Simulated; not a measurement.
# Putting Li into MnCl2

Method: DFT PBE+D3(BJ), scalar-relativistic, plane waves, PAW.

Settings: cutoff 420 eV, Γ-centred mesh 6×6×6 on the computed 3-atom cell, Gaussian smearing of 0.02 eV; collinear spin from starting moments 4.85 0.12 0.12 μB for the host; each changed cell takes a mesh and smearing chosen by its own gap and starts from the host's moments or customary ones, or runs without spin. Cells and atoms are relaxed to the nearest stationary point that keeps the symmetry of their start (forces under 0.02 to 0.04 eV/Å, stress under 0.1 to 0.2 GPa); energies are at zero smearing, without zero-point or thermal terms.

Relaxed host (gap on the mesh 1.58 eV):

```yaml
crystal:
  lattice:
    - [1.83039, 1.05677, 5.81884]
    - [-1.83039, 1.05677, 5.81884]
    - [0.00000, -2.11355, 5.81884]
  atoms:
    - { symbol: Mn, position: [0.00000, 0.00000, 0.00000] }
    - { symbol: Cl, position: [0.25373, 0.25373, 0.25373] }
    - { symbol: Cl, position: [0.74627, 0.74627, 0.74627] }
```

Cases: (1) 1 Li in a 1×1×1 repeat of the cell, at (0.500 0.500 0.500) in fractions of that repeat, 2.60 Å from the nearest atom of the relaxed host; (2) 1 Li in a 1×1×1 repeat of the cell, at (0.431 0.653 0.431) in fractions of that repeat, 2.18 Å from the nearest atom of the relaxed host.

The table gives the energy per Li taken from Li metal (negative: uptake is favourable), the mean voltage, the swelling and the final surroundings.

```json
{"case": "1", "formula": "LiMnCl2", "energy per Li (eV)": "-0.47", "mean voltage (V)": "0.47", "ΔV (%)": "-5.0", "principal strains (%)": "+12.6 -8.1 -8.1", "nearest host atoms of the first Li": "6 (Cl) from 2.46 Å", "gap (eV)": "0", "moment (μB/cell)": "4.0"}
{"case": "2", "formula": "LiMnCl2", "energy per Li (eV)": "-0.47", "mean voltage (V)": "0.47", "ΔV (%)": "-5.0", "principal strains (%)": "+12.6 -8.2 -8.2", "nearest host atoms of the first Li": "6 (Cl) from 2.45 Å", "gap (eV)": "0", "moment (μB/cell)": "4.0"}
```

Each ion keeps what symmetry its start has, so a lower place off a symmetric site can be missed, above all for H.

Voltages count 1 electron per Li and hold for the ions inside the host, not for its break-up into other phases.

Relaxed structure of case 1, the lowest per ion:

```cif
data_structure
_symmetry_space_group_name_H-M 'P 1'
_symmetry_Int_Tables_number 1
_cell_length_a 6.8310
_cell_length_b 6.8310
_cell_length_c 6.8310
_cell_angle_alpha 28.504
_cell_angle_beta 28.504
_cell_angle_gamma 28.504
_cell_volume 64.16
loop_
_atom_site_label
_atom_site_type_symbol
_atom_site_fract_x
_atom_site_fract_y
_atom_site_fract_z
_atom_site_occupancy
Mn1 Mn 0.00000 0.00000 0.00000 1
Cl1 Cl 0.24325 0.24325 0.24325 1
Cl2 Cl 0.75675 0.75675 0.75675 1
Li1 Li 0.50000 0.50000 0.50000 1
```

The cell holds one magnetic atom, so it can only be ferromagnetic; an antiferromagnetic order may lie lower.

Cost: 3 runs of about 2.2 core-minutes in all, on AMD EPYC 9R45 (Zen 5) (shared hosts).